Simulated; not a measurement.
Structures of SiS2: which is lowest?

Plane-wave DFT with scalar-relativistic PAW potentials, cutoff 420 eV, Γ-centred meshes chosen by cell and gap, Gaussian smearing with energies taken to zero width. Every cell was relaxed (cell and atoms) in a run of its own, within the symmetry of its start. Functional: LDA.

Relaxed structures (starts from databases or built by putting these elements on another compound's sites):
A. P4_32_12, 12 atoms in the computed cell, a = 5.635 Å, c = 7.749 Å; sites (symmetry × multiplicity) Si ..2 × 4, S 1 × 8; start: built
B. P6_322, 12 atoms in the computed cell, a = 5.824 Å, c = 10.988 Å; sites (symmetry × multiplicity) Si 3.. × 4, S .2. × 6 + 3.2 × 2; start: built
C. Ima2, 12 atoms in the computed cell, a = 12.801 Å, b = 8.385 Å, c = 5.726 Å; sites (symmetry × multiplicity) Si 1 × 8, S ..2 × 4 + 1 × 8 + m.. × 4; start: built
D. I-42d, 6 atoms in the computed cell, a = 5.385 Å, c = 8.585 Å; sites (symmetry × multiplicity) Si -4.. × 4, S .2. × 8; start: built

Q: Rank them by energy. Could pressure change the order?

A:
| structure | group | E − E(lowest) (meV/atom) | V (Å³/atom) | gap on mesh (eV) |
| --- | --- | --- | --- | --- |
| D | I-42d | 0.0 | 20.74 | 2.63 |
| A | P4_32_12 | 62 | 20.51 | 1.98 |
| C | Ima2 | 94 | 25.61 | 2.43 |
| B | P6_322 | 285 | 26.90 | 1.39 |

D is lowest, 62 meV/atom under A. The two lowest differ in volume by under 3 %, too little for a first-order estimate of what pressure does to that pair (other pairs aren't weighed here); with rigid cells even 3 % in favour of the higher one would need about 16 GPa. Other structures may lie lower than all of these, and vibrations aren't counted.

Cost: 4 timed runs behind this (LDA cell relaxation; inputs of 6 to 12 atoms) needed 13 s to 3.7 min of wall time each, on 1 to 2 threads of various Arm Neoverse and Intel Xeon processors. Launch command of the longest: `dft run input.yaml --threads 2 --pin off --max-ram 5120MiB --backend cpu --events-out ev --progress --plain --runs-dir out`. The hosts were shared, and the program was a development build.
